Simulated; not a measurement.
TiRu (CsCl type, Pm-3m) at seven volumes, DFT-PBE with PAW potentials, scaled uniformly. One row is withheld.

| V (Å³/atom) | P (GPa) |
|---|---|
| 13.310 | ? |
| 13.748 | 15.08 |
| 14.187 | 6.94 |
| 14.626 | 0.00 |
| 15.065 | -5.92 |
| 15.504 | -10.97 |
| 15.942 | -15.28 |

Task: Fit the shown pressures and predict the withheld one.

Result: P = (3/2)B₀(x^(7/2) − x^(5/2))[1 + (3/4)(B′ − 4)(x − 1)] with x = (V₀/V)^(2/3). Least squares on the six rows gives V₀ = 14.626 Å³/atom, B₀ = 213 GPa, B′ = 4.29. At V = 13.310, x = 1.0649 and P = 24.60 GPa. The run itself gave 24.67 GPa.

The workflow started from an entry of the Crystallography Open Database (COD). Whether it is the stable phase at ambient conditions was not checked. Symmetry was held in the PBE relaxation; its stability against distortions is not shown here. No spin polarisation was allowed.

Potentials: the later of the program's two PAW sets.
